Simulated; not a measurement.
SiO2:
```
CELL_PARAMETERS angstrom
      2.62441     0.00000     0.00000
     -1.31220     2.27280     0.00000
      0.00000     0.00000    11.65250
ATOMIC_POSITIONS crystal
  Si 0.33333 0.66667 0.25000
  Si 0.66667 0.33333 0.75000
  O  0.33333 0.66667 0.65668
  O  0.66667 0.33333 0.15668
  O  0.66667 0.33333 0.34332
  O  0.33333 0.66667 0.84332
```

Relaxed with PBE. The unnamed program at the PBE level (PAW) gives a gap of 3.19 eV.

Problem. What gap does HSE06 give on the same cell (PAW)?

Solution. 4.97 eV, 1.78 eV more. The hybrid was solved on a coarser mesh and at special points; its gap is the smallest among all of these.

```json
[
 {"k": "Γ", "v1 PBE": "-0.65", "c1 PBE": "3.19", "v1 HSE06": "-0.42", "c1 HSE06": "4.97"},
 {"k": "A", "v1 PBE": "-0.65", "c1 PBE": "3.33", "v1 HSE06": "-0.42", "c1 HSE06": "5.12"},
 {"k": "K", "v1 PBE": "0.00", "c1 PBE": "5.49", "v1 HSE06": "?", "c1 HSE06": "?"},
 {"k": "H", "v1 PBE": "0.00", "c1 PBE": "5.52", "v1 HSE06": "?", "c1 HSE06": "?"},
 {"k": "M", "v1 PBE": "-0.09", "c1 PBE": "4.00", "v1 HSE06": "?", "c1 HSE06": "?"},
 {"k": "L", "v1 PBE": "-0.13", "c1 PBE": "4.02", "v1 HSE06": "?", "c1 HSE06": "?"}
]
```

Problem. Top valence (v1) and lowest conduction level (c1) in eV from each method's valence maximum (which need not be a listed point): supply the withheld HSE06 values.

Solution. 
- M, v1 HSE06: -0.10
- M, c1 HSE06: 5.78
- H, v1 HSE06: 0.00
- H, c1 HSE06: 7.44
- L, v1 HSE06: -0.14
- L, c1 HSE06: 5.81
- K, v1 HSE06: 0.00
- K, c1 HSE06: 7.40

Cost on shared cores: the PBE run (SCF on a 12×12×3 mesh, then bands and DOS) about 40 core-seconds (a rough figure), the HSE06 run (SCF on 7×7×2, then a few points) about 2.3 core-minutes (a rough figure); the tasks are unlike.

Space group P6_3/mmc. A made-up cell: these elements were put on the sites of a structure type; the Crystallography Open Database files this formula in space group No. 194, but the cells were not matched. It is not the phase usual at ambient conditions (space group No. 92, 152, 154). Symmetry was held in the PBE relaxation; whether a distortion lowers the energy is not shown. The volume moved by 58 % from the start of the relaxation. A crystal of weakly bound layers computed without a dispersion correction: the cell and the soft elastic constants depend strongly on that.

Potentials: the later of the program's two PAW sets.
